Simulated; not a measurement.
A starting guess for TaC:

```xyz
4
Lattice="4.0905 0.0000 0.0000 -2.0452 3.5424 0.0000 0.0000 0.0000 5.7011" Properties=species:S:1:pos:R:3 pbc="T T T"
Ta     0.0000     0.0000     0.0000
Ta     0.0000     0.0000     2.8506
C      0.0000     2.3616     1.4253
C      2.0452     1.1808     4.2758
```

Q: What pressure does PBE in a plane-wave PAW code find here?

A: -42.4 GPa.

Q: Cell and atoms are relaxed under the start's symmetry. What changes?

A: The volume shrinks by 42.8 % and the energy changes by -2322 meV/atom; space group P6_3/mmc. Structure at the end of this first relaxation, on a coarse k-mesh:
```xyz
4
Lattice="3.1336 0.0000 0.0000 -1.5668 2.7137 0.0000 0.0000 0.0000 5.5530" Properties=species:S:1:pos:R:3 pbc="T T T"
Ta     0.0000     0.0000     0.0000
Ta     0.0000     0.0000     2.7765
C      0.0000     1.8092     1.3882
C      1.5668     0.9046     4.1647
```

A made-up cell: these elements were put on the sites of a structure type; neither database checked (COD, Materials Project) lists it. It is not the phase usual at ambient conditions (space group No. 225). The cell was relaxed with PBE under the symmetry of its start; its stability against distortions is not shown here. The run is not spin-polarised. Scalar-relativistic: spin–orbit coupling is off unless named, which matters more the heavier the elements.

Potentials: the later of the program's two PAW sets.
